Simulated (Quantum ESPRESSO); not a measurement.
Field gradients of MgH2 from the PAW reconstruction of the field gradient on a scalar-relativistic PBE ground state (a modified build of Quantum ESPRESSO, JTH datasets). The input of pw.x:

```
&CONTROL
  calculation = 'scf'
  prefix = 'x'
  pseudo_dir = './pseudo'
  outdir = './out'
  tprnfor = .true.
/
&SYSTEM
  ibrav = 0
  nat = 6
  ntyp = 2
  ecutwfc = 60
  ecutrho = 240
  occupations = 'fixed'
  nbnd = 16
/
&ELECTRONS
  conv_thr = 1e-11
/
ATOMIC_SPECIES
Mg 24.305 Mg.GGA_PBE-JTH.UPF
H 1.008 H.GGA_PBE-JTH.UPF
CELL_PARAMETERS angstrom
    4.476690000000     0.000000000000     0.000000000000
    0.000000000000     4.476690000000     0.000000000000
    0.000000000000     0.000000000000     2.992540000000
ATOMIC_POSITIONS crystal
Mg     0.500000000000     0.500000000000     0.500000000000
Mg     0.000000000000     0.000000000000     0.000000000000
H      0.695570000000     0.695570000000     0.000000000000
H      0.304430000000     0.304430000000     0.000000000000
H      0.804430000000     0.195570000000     0.500000000000
H      0.195570000000     0.804430000000     0.500000000000
K_POINTS automatic
5 5 7 0 0 0
```
The geometry is a computed Materials Project entry, not a measured one. It is MgH2 in P4₂/mnm. Stability against distortions was not tested.

Vzz is the sum of three terms, each taken along its main axis: the smooth valence density, the ions (nucleus and frozen core) with the augmentation charges of all other spheres, and the all-electron minus smooth density in the atom's own sphere. The split hangs on the datasets.  Cores are frozen. Against all-electron runs on small test molecules, this scheme's |Vzz| missed by −3 to +1 % on H. Mg had no test against all-electron runs.

```
site                  smooth valence density  ions and other spheres  own sphere  Vzz (a.u.)
--------------------  ----------------------  ----------------------  ----------  ----------
Mg (atoms 1, 2)                        0.037                  -0.032           …           …
H (atoms 3, 4, 5, 6)                   0.141                  -0.198           …           …
```

Complete the blanks.


- Mg (atoms 1, 2), own sphere: 0.067
- Mg (atoms 1, 2), Vzz (a.u.): 0.073
- H (atoms 3, 4, 5, 6), own sphere: 0.000
- H (atoms 3, 4, 5, 6), Vzz (a.u.): -0.056
